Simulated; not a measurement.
CaO:
```cif
data_Ca2O2
_chemical_formula_sum 'Ca2 O2'
_space_group_name_H-M_alt 'P63/mmc'
_space_group_IT_number 194
_space_group_name_Hall '-P 6c 2c'
_cell_length_a 3.98137
_cell_length_b 3.98137
_cell_length_c 4.77083
_cell_angle_alpha 90.000
_cell_angle_beta 90.000
_cell_angle_gamma 120.000
loop_
_atom_site_label
_atom_site_type_symbol
_atom_site_symmetry_multiplicity
_atom_site_Wyckoff_symbol
_atom_site_fract_x
_atom_site_fract_y
_atom_site_fract_z
_atom_site_occupancy
Ca1 Ca 2 d 0.66667 0.33333 0.25000 1
O1 O 2 c 0.33333 0.66667 0.25000 1
```

Relaxed at zero pressure with DFT-r²SCAN with PAW potentials.

Question: The volume is lowered by 6 % and shape and atoms relax at that volume. What pressure results, and how do the axes share the change?

Answer: 6.6 GPa; a -2.2 %, b -2.2 %, c -1.8 %; the energy rises by 19 meV/atom.

Question: The gap sampled on the k-mesh is 3.63 eV before. And after?

Answer: 3.87 eV.

Question: Give the new structure.

Answer: 
Space group P6₃/mmc (No. 194); a = 3.8946 Å, b = 3.8946 Å, c = 4.6867 Å, α = 90.00°, β = 90.00°, γ = 120.00°

| atom | site | symmetry | x | y | z |
|---|---|---|---|---|---|
| Ca | 2d | -6m2 | 0.6667 | 0.3333 | 0.2500 |
| O | 2c | -6m2 | 0.3333 | 0.6667 | 0.2500 |

The phase is kept; no other phase was compared at this pressure.

Space group P6_3/mmc. The start of the workflow was typed in or built on a structure type; the Crystallography Open Database copy checked does not list it. It is not the phase usual at ambient conditions (space group No. 225). Symmetry was held in the r²SCAN relaxation; whether a distortion lowers the energy is not shown.

Potentials: the earlier of the program's two PAW sets. The files were generated under PBE; for other functionals the program regenerates the frozen cores, and for LDA and PBEsol the local potential too.
